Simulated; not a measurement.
# Stress against strain in Pb

```xyz
2
Lattice="0.0000 3.4390 3.4390 3.4390 0.0000 3.4390 3.4390 3.4390 0.0000" Properties=species:S:1:pos:R:3 pbc="T T T"
Pb    0.0000    0.0000    0.0000
Pb    1.7195    1.7195    1.7195
```

Atoms are numbered in the order listed.

Conventional cell: a = 6.878 Å, b = 6.878 Å, c = 6.878 Å, α = 90.00°, β = 90.00°, γ = 90.00°. Pb (atom 1) has 4 Pb at 2.98 Å as nearest neighbours.

The cell is the one relaxed in the Materials Project (mp-1247117), not relaxed further here; entries there can be hypothetical.

Spin–orbit coupling is left out, though it moves levels of the heavy atoms by tenths of an eV or more.

Method: DFT, LDA, all-electron LAPW, scalar-relativistic.

The runs use a Γ-centred 8×8×8 k mesh, Fermi–Dirac smearing of 0.05 eV, basis error target 0.25 meV/atom, no spin polarisation.

The strain is applied along the Cartesian axes of the cell as listed (the other components stay zero). Fractional coordinates are held (clamped ions).

σ is the change of stress from the unstrained cell, whose pressure is -0.74 GPa (positive in compression); in σ tension is positive, so slopes are stress–strain coefficients at that pressure. In a metal the k mesh adds noise.

Only quantities that a quadratic follows smoothly over the whole series are listed; rougher ones are left out.

| εzz | σzz (GPa) | σxx (GPa) |
| --- | --- | --- |
| -0.0300 | -1.23 | -0.86 |
| -0.0200 | -0.80 | -0.56 |
| -0.0100 | -0.39 | -0.27 |
| 0.0000 | 0.00 | 0.00 |
| 0.0100 | 0.37 | 0.26 |
| 0.0300 | 1.09 | 0.72 |

Q: Fit the series and read off the stiffness at zero strain.

A: Least-squares fits y = p0 + p1 x + p2 x² to the rows give σzz (GPa): p1 = 38.6, p2 = -76; σxx (GPa): p1 = 26.4, p2 = -80. So C11 = 39 GPa and C12 = 26 GPa, which gives B = (C11 + 2 C12)/3 = 30 GPa.

Q: One run, at εzz = 0.0200, is withheld. Predict its row.

A: The fits give 0.74, 0.50; the run gave 0.73, 0.50.

Timing: 7 timed runs behind this (inputs of 2 atoms) needed 20 to 54 s of wall time each (median 53 s), on one thread of Arm Neoverse V1 or Intel Xeon 6975P-C (Granite Rapids). Launch command: `dft run input.yaml --threads 1 --pin off --max-ram 3072MiB --backend cpu --events-out ev --progress --plain --runs-dir out`. The hosts were shared, and the program was a development build.
